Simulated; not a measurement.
Data:

CdSe:
```yaml
crystal:
  lattice:
    - [0.00000, 3.06665, 3.06665]
    - [3.06665, 0.00000, 3.06665]
    - [3.06665, 3.06665, 0.00000]
  atoms:
    - { symbol: Se, position: [0.75000, 0.75000, 0.75000] }
    - { symbol: Cd, position: [0.00000, 0.00000, 0.00000] }
```

This is the r²SCAN-relaxed structure.

**Question.** All from DFT-r²SCAN with PAW potentials, unless another level is named. Predict the Born charges (a third of the trace).

**Answer.** Se -2.26, Cd +2.26 e.

**Question.** Give the largest static χ(2) component.

**Answer.** 76 pm/V.

**Question.** Give the static dielectric constant ε0 (ions relaxed, cell fixed).

**Answer.** 10.1.

**Question.** What about the Bader charges?

**Answer.** Se -0.82, Cd +0.82 e.

Space group F-43m (zinc blende). Symmetry was held in the r²SCAN relaxation; phonons on a q-mesh show no instability. Spin–orbit coupling is left out wherever it is not named.

Potentials: the later of the program's two PAW sets.
